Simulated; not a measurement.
The cell whose phonons are given is a generated cell of Si2Mo: the first start was made by placing the elements on the sites of a structure type, and the end was not matched to a known phase here, so it may be hypothetical. Known forms of Si2Mo include space group No. 139.

Phonons of a relaxed structure of Si2Mo by density-functional perturbation theory (low response-accuracy setting, no LO–TO term) at Γ and zone-boundary points with q components 0 or ½ of the primitive reciprocal vectors. These are PBEsol (plane waves to 420 eV, PAW, scalar-relativistic) values and carry that method's errors. Γ-centred k-mesh 12×16×8, Fermi–Dirac smearing 0.05 eV. The values are rounded to 5 cm⁻¹; in metals and narrow-gap cells they move by 10 % and more with mesh and smearing.

```
Si2Mo
1.0
    4.07513     0.00000     0.00000
    0.00000     3.17536     0.00000
   -1.39578     0.00000     6.34384
Si Mo
4 2
Direct
  0.13076   0.25000   0.13844
  0.86924   0.75000   0.86156
  0.75802   0.25000   0.52877
  0.24198   0.75000   0.47123
  0.33503   0.25000   0.78666
  0.66497   0.75000   0.21334
```

Space group P2₁/m (No. 11).

Question: Are there soft modes? Where, and how strong?

Answer: No instability shows at these points (nothing beyond 15i cm⁻¹, the threshold used here). Other wavevectors were not sampled, so this does not prove stability.

Question: Give the phonon wavenumbers.

Answer: 
| q | wavenumbers (cm⁻¹; i marks imaginary) |
|---|---|
| Γ | 0 (×3), 145, 180, 200, 220, 225, 245, 260, 295, 300, 320 (×2), 345, 350, 355, 385 |
| Y (½, 0, 0) | 95, 125 (×2), 160 (×2), 205, 240 (×2), 280, 295, 305 (×2), 315, 325, 330, 335, 385 (×2) |
| Z (0, ½, 0) | 90 (×2), 170 (×2), 185 (×2), 220 (×2), 290 (×2), 310 (×2), 320 (×2), 345 (×2), 395 (×2) |
| C (½, ½, 0) | 100 (×2), 170 (×2), 195 (×2), 210 (×2), 240 (×2), 310 (×2), 325 (×2), 365 (×2), 395 (×2) |

No spin polarisation in the result.
